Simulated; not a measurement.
Data:

AsRu:
Space group Pm-3m (No. 221); a = b = c = 3.0399 Å, α = β = γ = 90.00°

```json
[
 {"atom": "Ru", "site": "1a", "symmetry": "m-3m", "x": "0.0000", "y": "0.0000", "z": "0.0000"},
 {"atom": "As", "site": "1b", "symmetry": "m-3m", "x": "0.5000", "y": "0.5000", "z": "0.5000"}
]
```

This is the PBEsol-relaxed structure.

Task: All from PBEsol (plane waves, PAW), unless another level is named. Predict the Debye temperature from the elastic constants.

Result: 390 K.

Task: Next, the elastic constants (relaxed ions, GPa)?

Result: C11 = 300, C12 = 180, C44 = 102.

A made-up cell: these elements were put on the sites of a structure type; neither database checked (COD, Materials Project) lists it. Its standing as an ambient phase is unchecked. Symmetry was held in the PBEsol relaxation; of distortions, only those at the zone centre were tested. No spin polarisation was allowed. As this level gives no gap, shear constants depend on the k-mesh and smearing (Fermi–Dirac, 0.1 eV here).

Potentials: the earlier of the program's two PAW sets. The files were generated under PBE; for other functionals the program regenerates the frozen cores, and for LDA and PBEsol the local potential too.
